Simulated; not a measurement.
Relaxed-ion elastic tensor of NiH (rock salt, Fm-3m) in GPa (Voigt order), PBE in a plane-wave PAW code; density 7.69 g/cm³, 6.45 Å³ per atom.

|  | 1 | 2 | 3 | 4 | 5 | 6 |
|---|---|---|---|---|---|---|
| 1 | 268 | 162 | 162 | 0.0 | 0.0 | 0.0 |
| 2 | 162 | 268 | 162 | 0.0 | 0.0 | 0.0 |
| 3 | 162 | 162 | 268 | 0.0 | 0.0 | 0.0 |
| 4 | 0.0 | 0.0 | 0.0 | 76.9 | 0.0 | 0.0 |
| 5 | 0.0 | 0.0 | 0.0 | 0.0 | 76.9 | 0.0 |
| 6 | 0.0 | 0.0 | 0.0 | 0.0 | 0.0 | 76.9 |

Question: Is the crystal mechanically stable?

Answer: Yes: the smallest eigenvalue of C is 76.9 GPa.

Question: Work out the Voigt, Reuss and Hill averages.

Answer: K_V = 197, K_R = 197, K_H = 197; G_V = 67.4, G_R = 65.2, G_H = 66.3 GPa.

Question: Give Young's modulus, Poisson's ratio, Pugh's ratio and the universal anisotropy index.

Answer: E = 9KG/(3K + G) = 179 GPa; ν = 0.35; K/G = 2.98 (ductile by the Pugh limit of 1.75); A_U = 5G_V/G_R + K_V/K_R − 6 = 0.17.

Question: Estimate the sound speeds and the Debye temperature.

Answer: v_l = √((K + 4G/3)/ρ) = 6100 m/s, v_t = √(G/ρ) = 2940 m/s, mean 3300 m/s; Θ = (h/k)(3n/4πV)^(1/3) v_m = 528 K.

Question: Give the Zener ratio and Young's modulus along [100], [110] and [111].

Answer: A = 2C44/(C11 − C12) = 1.45; 1/E = S11 − 2(S11 − S12 − S44/2)Γ with Γ = 0, 1/4, 1/3 gives 146, 186, 204 GPa.

Question: Solve the Christoffel equation for the three sound speeds along [100], [110], [111].

Answer: Eigenvalues of C_ijkl n_j n_l equal ρv². In km/s, slowest first: [100] 3.16, 3.16, 5.91; [110] 2.63, 3.16, 6.16; [111] 2.82, 2.82, 6.25.

The first step of the workflow began from a Materials Project structure, measured or hypothetical; the Crystallography Open Database copy checked does not list it. Its standing as an ambient phase is unchecked. Symmetry was held in the PBE relaxation; of distortions, only those at the zone centre were tested. The run is not spin-polarised. As this level gives no gap, shear constants depend on the k-mesh and smearing (Fermi–Dirac, 0.1 eV here).

Potentials: the later of the program's two PAW sets.
